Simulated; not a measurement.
MgSe (wurtzite, P6_3mc) at seven volumes, LDA in a plane-wave PAW code, shape and atoms relaxed at each. One row is withheld.

| V (Å³/atom) | P (GPa) | gap on the k-mesh (eV) |
|---|---|---|
| 23.025 | ? | ? |
| 23.784 | 3.56 | 2.80 |
| 24.543 | 1.65 | 2.68 |
| 25.302 | 0.00 | 2.55 |
| 26.062 | -1.41 | 2.42 |
| 26.821 | -2.63 | 2.30 |
| 27.580 | -3.66 | 2.19 |

Task: Fit the shown pressures and predict the withheld one.

Result: Third-order Birch–Murnaghan: P = (3/2)B₀(x^(7/2) − x^(5/2))[1 + (3/4)(B′ − 4)(x − 1)] with x = (V₀/V)^(2/3). Least squares on the six rows gives V₀ = 25.303 Å³/atom, B₀ = 50.70 GPa, B′ = 4.09. At V = 23.025, x = 1.0649 and P = 5.80 GPa. The run itself gave 5.78 GPa.

Task: Do the same for the gap.

Result: A parabola in y = ln(V/V₀) gives E_g = 2.55 + (-4.2)y + (0)y² eV; at y = -0.0943 that is 2.94 eV. The run gave 2.93 eV.

The first step of the workflow began from a Materials Project structure, measured or hypothetical; the Crystallography Open Database copy checked does not list it. COD files the formula under space group No. 225. Whether it is the stable phase at ambient conditions was not checked. Symmetry was held in the LDA relaxation; its stability against distortions is not shown here. Scalar-relativistic: spin–orbit coupling is off unless named, which matters more the heavier the elements.

Potentials: the earlier of the program's two PAW sets. The files were generated under PBE; for other functionals the program regenerates the frozen cores, and for LDA and PBEsol the local potential too.
